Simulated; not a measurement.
The relaxed structure here is a generated cell of HgSe: the first start was made by placing the elements on the sites of a structure type, and the end was not matched to a known phase here, so it may be hypothetical. Known forms of HgSe include space group No. 216.

The end point of a relaxation of HgSe. The numbers are results of PBEsol (plane waves to 420 eV, PAW, scalar-relativistic), not measurements.

```cif
data_Hg2Se2
_chemical_formula_sum 'Se2 Hg2'
_space_group_name_H-M_alt 'P 1'
_space_group_IT_number 1
_cell_length_a 6.76909
_cell_length_b 6.76909
_cell_length_c 3.90300
_cell_angle_alpha 90.000
_cell_angle_beta 90.000
_cell_angle_gamma 147.005
loop_
_space_group_symop_operation_xyz
  'x, y, z'
loop_
_atom_site_label
_atom_site_type_symbol
_atom_site_fract_x
_atom_site_fract_y
_atom_site_fract_z
_atom_site_occupancy
Se1 Se 0.62460 0.37540 0.75000 1
Se2 Se 0.37540 0.62460 0.25000 1
Hg1 Hg 0.84890 0.15110 0.75000 1
Hg2 Hg 0.15110 0.84890 0.25000 1
```

Problem. Find the space group and the Wyckoff positions (tolerance 0.01 Å).

Solution. Space group Cmcm (No. 63); a = 3.845 Å, b = 12.981 Å, c = 3.903 Å, α = β = γ = 90.00°

```tsv
atom	site	symmetry	x	y	z
Se	4c	m2m	0.0000	0.6246	0.2500
Hg	4c	m2m	0.0000	0.1511	0.7500
```

Problem. Give the shortest distances between elements (the closest pairs, up to four, under 3.6 Å).

Solution. Hg–Se 2.76 Å.

| Quantity | Result |
|---|---|
| Volume per atom | 24.35 Å³ |
| Band gap | no gap (metallic) |
| Density of states at the Fermi level | about 0.37 states/eV/atom (0.05 eV Fermi–Dirac broadening, 13×13×12 k-mesh) |

No spin polarisation in the result.

The run could not lower the symmetry of its start; a shaken copy of this end point relaxes with PBEsol to F-43m (No. 216), 0.18 eV/atom lower.
